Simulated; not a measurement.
Total density of states per atom from the unnamed program at the PBEsol level (PAW), in 0.25 eV bins, energy from the Fermi level:

```tsv
E (eV)	states/eV/atom
-7.85	0.92
-7.60	0.63
-7.35	0.34
-7.10	0.42
-6.85	0.38
-6.60	0.84
-6.35	1.12
-6.10	0.80
-5.85	0.90
-5.60	0.72
-5.35	0.66
-5.10	0.42
-4.85	0.27
-4.60	0.20
-4.35	0.18
-4.10	0.21
-3.85	0.26
-3.60	0.29
-3.35	0.36
-3.10	0.47
-2.85	0.53
-2.60	0.45
-2.35	0.40
-2.10	0.38
-1.85	0.29
-1.60	0.16
-1.35	0.12
-1.10	0.12
-0.85	0.12
-0.60	0.13
-0.35	0.17
-0.10	0.12
0.15	0.22
0.40	0.39
0.65	0.36
0.90	0.56
1.15	0.77
1.40	0.63
1.65	0.57
1.90	0.53
2.15	0.64
2.40	0.57
2.65	0.58
2.90	0.84
3.15	1.07
3.40	0.67
3.65	0.75
3.90	0.94
4.15	0.92
4.40	0.73
4.65	0.49
```

Problem. Which compound is it?
A. Ga2O3, C2/m (Pearson symbol mS20)
B. Si2W, Fddd (Si on 16f, W on 8a)
C. BaGaHO2, P4/mmm (Ba on 1d, Ga on 1a, O on 2f, H on 1b)
D. HfSiO, P4/nmm (Hf on 2c, Si on 2a, O on 2c)

Solution. D, HfSiO, P4/nmm (Hf on 2c, Si on 2a, O on 2c). Within 0.5 eV of the Fermi level: Hf 5d 62 %, Si 3p 15 %, O 2p 10 %, outside the projected shells 6 %. Projections are on Löwdin-orthogonalised atomic valence shells; empty p or d shells of many metals are not among them.

The start of the workflow was typed in or built on a structure type; neither database checked (COD, Materials Project) lists it. Its standing as an ambient phase is unchecked. The PBEsol relaxation kept the symmetry of its start; whether a distortion lowers the energy is not shown. The run is not spin-polarised. Scalar-relativistic: spin–orbit coupling is off unless named, which matters more the heavier the elements.

Potentials: the earlier of the program's two PAW sets. The files were generated under PBE; for other functionals the program regenerates the frozen cores, and for LDA and PBEsol the local potential too.
